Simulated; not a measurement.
An elastic tensor (GPa, Voigt order, standard axes) from DFT-PBEsol with PAW potentials:

```tsv
	1	2	3	4	5	6
1	348	109	113	0.0	0.0	0.0
2	109	348	113	0.0	0.0	0.0
3	113	113	453	0.0	0.0	0.0
4	0.0	0.0	0.0	127	0.0	0.0
5	0.0	0.0	0.0	0.0	127	0.0
6	0.0	0.0	0.0	0.0	0.0	120
```

Task: Pick the material that matches.
A. TaN, P6/mmm (Ta on 1a, Ta on 2d, N on 3f)
B. MgO, P6_3/mmc (Mg on 2c, O on 2d)
C. GaN, P6_222 (Ga on 3d, N on 3c)
D. GaAs, P6_3mc (Ga on 2b, As on 2b, Ga on 2a, As on 2a)

Result: C, GaN, P6_222 (Ga on 3d, N on 3c)

The start of the workflow was typed in or built on a structure type; neither database checked (COD, Materials Project) lists it. It is not the phase usual at ambient conditions (space group No. 186, 216). The cell was relaxed with PBEsol under the symmetry of its start; whether a distortion lowers the energy is not shown.

Potentials: the later of the program's two PAW sets.
